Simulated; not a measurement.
CaTiO₃ (cubic perovskite)

```xyz
10
Lattice="7.6819 0.0000 0.0000 3.8410 3.8410 0.0000 0.0000 0.0000 3.8410" Properties=species:S:1:pos:R:3 pbc="T T T"
Ca     0.0000     0.0000     0.0000
Ca     3.8410     0.0000     0.0000
Ti     1.9205     1.9205     1.9205
Ti     5.7615     1.9205     1.9205
O      7.6819     1.9205     1.9205
O      3.8410     1.9205     1.9205
O      1.9205     1.9205     0.0000
O      5.7615     1.9205     0.0000
O      1.9205     0.0000     1.9205
O      5.7615     0.0000     1.9205
```

The atoms are displaced by Q × the pattern below (from a DFPT mode at M = (0.5, 0.5, 0.0), largest move 1; Q in Å), at fixed cell. (q is in reciprocal vectors of the primitive cell; the cell shown is doubled to hold the pattern.)

| atom | x | y | z |
|---|---|---|---|
| O5 | 1.000 | 0.000 | 0.000 |
| O6 | -1.000 | 0.000 | 0.000 |
| O9 | 0.000 | -1.000 | 0.000 |
| O10 | 0.000 | 1.000 | 0.000 |

Atoms not listed stay in place.

The numbers are results of PBEsol (plane waves to 420 eV, PAW, scalar-relativistic), not measurements. k mesh 9×9×9 (Γ-centred), Fermi-Dirac smearing 0.05 eV. CaTiO3 is run without spin polarisation. CaTiO3 was relaxed with its symmetry unable to fall. This is a high-temperature form of CaTiO3.

At one point of the scan the forces (eV/Å) are:

```json
[
 {"atom": "Ca1", "Fx": "0.000", "Fy": "0.000", "Fz": "0.000"},
 {"atom": "Ca2", "Fx": "0.000", "Fy": "0.000", "Fz": "0.000"},
 {"atom": "Ti3", "Fx": "0.000", "Fy": "0.000", "Fz": "0.000"},
 {"atom": "Ti4", "Fx": "0.000", "Fy": "0.000", "Fz": "0.000"},
 {"atom": "O5", "Fx": "-0.654", "Fy": "0.000", "Fz": "0.000"},
 {"atom": "O6", "Fx": "0.654", "Fy": "0.000", "Fz": "0.000"},
 {"atom": "O7", "Fx": "0.000", "Fy": "0.000", "Fz": "0.000"},
 {"atom": "O8", "Fx": "0.000", "Fy": "0.000", "Fz": "0.000"},
 {"atom": "O9", "Fx": "0.000", "Fy": "0.654", "Fz": "0.000"},
 {"atom": "O10", "Fx": "0.000", "Fy": "-0.654", "Fz": "0.000"}
]
```

Question: Which point is it?
A) Q = 0.100 Å
B) Q = 0.067 Å
C) Q = 0.033 Å
D) Q = 0.050 Å

Answer: C, Q = 0.033 Å

(A displaced cell: forces are minus the slopes of the energy, force constants its curvatures, and phonons follow from these.)
